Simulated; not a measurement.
V$_{2}$NTe$_{2}$:
```yaml
crystal:
  lattice:
    - [3.25913, 0.00000, 0.00000]
    - [-1.62956, 2.82249, 0.00000]
    - [0.00000, 0.00000, 38.00000]
  atoms:
    - { symbol: Te, position: [0.33333, 0.66667, 0.42277] }
    - { symbol: V, position: [0.66667, 0.33333, 0.47569] }
    - { symbol: N, position: [0.00000, 0.00000, 0.50000] }
    - { symbol: V, position: [0.33333, 0.66667, 0.52431] }
    - { symbol: Te, position: [0.66667, 0.33333, 0.57723] }
```
Free-standing layer in the xy plane with vacuum along z and no interaction between images.

Relaxed with PBE.

Question: All from plane-wave PAW PBE, unless another level is named. Give the electronic character.

Answer: metallic.

Question: What about the work function?

Answer: 4.07 eV.

Question: Give the gap with spin–orbit coupling.

Answer: none.

Space group P-3m1 (M2XT2 MXene (fcc sites)-type). The layer was typed in or built on a layer type; whether it exists free-standing was not checked. Symmetry was held in the PBE relaxation; whether a distortion lowers the energy is not shown. The workflow began spin-polarised and lost its moments. Scalar-relativistic: spin–orbit coupling is off unless named, which matters more the heavier the elements.

Potentials: the later of the program's two PAW sets.
